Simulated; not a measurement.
CaF$_{2}$:
```
CaF2
1.0
    0.00000     2.66275     2.66275
    2.66275     0.00000     2.66275
    2.66275     2.66275     0.00000
Ca F
1 2
Cartesian
  0.00000   0.00000   0.00000
  3.99413   3.99413   3.99413
  1.33138   1.33138   1.33138
```

x, y and z are the axes in which the lattice vectors are written.

Question: Give the high-frequency dielectric tensor and the Born effective charge tensors of the independent atoms from DFPT, LDA (plane waves, PAW).

Answer: 
ε∞:
```
2.37  0.00  0.00
0.00  2.37  0.00
0.00  0.00  2.37
```
Z* of atom 1 (Ca), rows: field, columns: displacement, in e:
```
2.38  0.00  0.00
0.00  2.38  0.00
0.00  0.00  2.38
```
Z* of atom 2 (F), rows: field, columns: displacement, in e:
```
-1.19   0.00   0.00
 0.00  -1.19   0.00
 0.00   0.00  -1.19
```

Space group Fm-3m (fluorite). The cell was relaxed with LDA under the symmetry of its start.

Potentials: the earlier of the program's two PAW sets. The files were generated under PBE; for other functionals the program regenerates the frozen cores, and for LDA and PBEsol the local potential too.
